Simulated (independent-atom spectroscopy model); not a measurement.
## Angle-resolved photoemission from 0.39 nm Be on InP

Model calculation of the angle-resolved photoelectron peak ratio of a uniform film on a substrate, with effective attenuation lengths from TPP-2M inelastic mean free paths (nominal band gaps) corrected for elastic scattering by the single-scattering albedo, Dirac-Hartree-Slater cross sections, magic-angle geometry in the dipole approximation. Angles are from the surface normal. Film Be (1.82 g/cm³) on InP (4.81 g/cm³), photon energy 1253.6 eV, peaks Be 1s (film) and In 3d5/2 (substrate).

Attenuation lengths: 2.63 nm for the film peak in the film, 1.99 nm for the substrate peak in the film and 1.61 nm in the substrate.

The ratio is R = R∞·[1 − exp(−d/(L_f cos θ))]/exp(−d/(L_s cos θ)), with L_f and L_s the first two lengths and R∞ = 0.1539 the ratio of the bulk signals, which holds the third.

```
emission angle (°)  film/substrate ratio
                 0                0.0258
                10                0.0262
                20                0.0276
                30                0.0303
                40                0.0349
                45                0.0384
                50                0.0430
                55                0.0493
```
